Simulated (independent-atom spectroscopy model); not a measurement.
**Sn₄Pd: microprobe k-ratios**

Material: Sn₄Pd, density 8.195 g/cm³ (from a cell in the Crystallography Open Database). Simulated microprobe data: single-scattering Monte Carlo (8000 tracks, Dirac elastic cross sections, Joy-Luo stopping), k-ratios against notional pure-element standards, absorption on the way out, no fluorescence or Coster-Kronig feeding. H to Be give no line.

Beam 25 keV at normal incidence, take-off angle 40°.

| line | mass share (%) | k-ratio | k / mass fraction | escaping fraction | mean depth (nm) |
| --- | --- | --- | --- | --- | --- |
| Sn Lα | 81.7 | 0.725 | 0.89 | 0.70 | 480 |
| Pd Lα | 18.3 | 0.173 | 0.94 | 0.68 | 490 |

Run: 1.1 s of CPU time on 1 thread of Intel(R) Xeon(R) Processor @ 2.60GHz (shared host), peak memory 0.87 GiB. The time includes the standards where they had not yet been cached.
